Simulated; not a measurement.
Starting structure of a cell relaxation (symmetry kept):

```cif
data_structure
_symmetry_space_group_name_H-M 'P 1'
_symmetry_Int_Tables_number 1
_cell_length_a 5.5085
_cell_length_b 5.5085
_cell_length_c 8.4608
_cell_angle_alpha 117.802
_cell_angle_beta 117.802
_cell_angle_gamma 38.926
_cell_volume 140.19
loop_
_atom_site_label
_atom_site_type_symbol
_atom_site_fract_x
_atom_site_fract_y
_atom_site_fract_z
_atom_site_occupancy
Hf1 Hf 0.15082 0.15082 0.18993 1
Sb1 Sb 0.85924 0.85924 0.47692 1
Sb2 Sb 0.15701 0.15701 0.54692 1
Sb3 Sb 0.39583 0.39583 0.09622 1
Sb4 Sb 0.59028 0.59028 0.88123 1
Mo1 Mo 0.84786 0.84786 0.80878 1
```

Level of theory: DFT PBE, scalar-relativistic, plane waves, PAW.

Plane waves to 420 eV, a k mesh through Γ of 10×10×6 on the computed 6-atom cell and Gaussian smearing (0.10 eV); no spin polarisation.

Question: What does it relax to?

Answer: The volume doesn't move by more than 0.01 Å³/atom to 23.36 Å³/atom, and the energy changes by under 0.1 meV/atom. Final structure:
```xyz
6
Lattice="5.1945 -1.8349 0.0082 5.1945 1.8349 0.0082 -4.1975 0.0000 7.3464" Properties=species:S:1:pos:R:3 pbc="T T T"
Hf    0.7694    0.0000    1.3969
Sb    6.9248    0.0000    3.5172
Sb   -0.6647    0.0000    4.0208
Sb    3.7079    0.0000    0.7145
Sb    2.4339    0.0000    6.4832
Mo    5.4141    0.0000    5.9558
```

Spin–orbit coupling is left out, which can shift energies with elements as heavy as these.

Cost: 1 run of about 6.4 core-minutes, on Intel Xeon 6975P-C (Granite Rapids) (shared hosts).